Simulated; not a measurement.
# RaAu3 in the BiF3-type structure

The computed numbers are results of PBEsol, scalar-relativistic (no spin polarisation) in a plane-wave PAW code at 600 eV, 8×8×8 k-mesh, Gaussian smearing of 0.05 eV; PAW files: the program's generated set soft_2.

```xyz
4
Lattice="0.0000 3.6779 3.6779 3.6779 0.0000 3.6779 3.6779 3.6779 0.0000" Properties=species:S:1:pos:R:3 pbc="T T T"
Ra    0.0000    0.0000    0.0000
Au    3.6779    3.6779    3.6779
Au    1.8390    1.8390    1.8390
Au    5.5169    5.5169    5.5169
```

The cell came from substitution into a structure type; no database entry of this phase was matched, which doesn't show that none exists.

The cell above was scaled in volume, its shape and atoms being fixed by the lattice's symmetry. Energies are counted from the cell above.

Cell and atoms are those of this level's equilibrium.

```tsv
V (Å³/atom)	ΔE (meV/atom)	P from the stress (GPa)
23.881	8.01	2.70
24.378	1.90	1.26
24.876	0.00	0.00
25.373	1.79	-1.11
25.871	6.81	-2.09
```

Task: Do the energies and the pressures agree? Compare −ΔE/ΔV between neighbouring points (1 meV/Å³ = 0.1602 GPa) with the mean of their pressures.

Result: 
```csv
interval (Å³/atom),−ΔE/ΔV (GPa),mean P (GPa)
23.88 to 24.38,2.0,2.0
24.38 to 24.88,0.6,0.6
24.88 to 25.37,-0.6,-0.6
25.37 to 25.87,-1.6,-1.6
```
They differ by 0.02 GPa at most.

Task: What do the two routes give for V0, B0 and B0′?

Result: A third-order Birch–Murnaghan fit of the energies: V0 = 24.87 Å³/atom, B0 = 59 GPa, B0′ = 5.6. A polynomial of P in ln V, with B = −dP/d ln V at P = 0: V0 = 24.87 Å³/atom, B0 = 59 GPa, B0′ = 5.5.

B0·V0 = 59.3 GPa × 24.87 Å³ = 9.21 eV/atom sets the scale: near the minimum ΔE ≈ ½ B0 V0 x², with x = V/V0 − 1, and a pressure of 0.6 GPa squeezes the volume by about 1 %. At the ends of the curve: x = −4.0 % predicts 7.3 meV/atom and the run gives 8.0; x = +4.0 % predicts 7.4 meV/atom and the run gives 6.8. Compression costs more and expansion less than the parabola says, since the crystal stiffens as it shrinks; B0′ measures that.

Spin–orbit coupling, which matters for such heavy elements, is left out. The run is a metal.

Cost: 5 of the runs behind this (PBEsol single point; inputs of 4 atoms) needed 4.9 to 23 s of wall time each (median 5.7 s), on 4 threads (processor not recorded). The program was a development build.
